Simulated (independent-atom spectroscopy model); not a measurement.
Simulated ion backscattering from a thin film (Rutherford cross sections with L'Ecuyer screening, mean atomic weights, no energy loss or resonances); ideal resolution, and atoms about as light as the ion give no peak. Conditions: 1 MeV ⁴He ions, scattering angle 160°.

Question: Every element of the compound shows at least one peak. Which elements are present, and in what ratio?

```
energy (keV)  relative intensity
         371                13.1
         757                38.3
         851               100.0
```

In this model the signal per atom, relative to the largest, is 0.0326 for the peak at 371, 0.383 for the peak at 757, 1.00 for the peak at 851.

Answer: FeMoO₄. Assignments: 371 O, 757 Fe, 851 Mo. Intensity over signal per atom gives O 13.1/0.0326 ≈ 400, Fe 38.3/0.383 ≈ 100, Mo 100.0/1.00 ≈ 100, in the ratio 4 : 1 : 1.
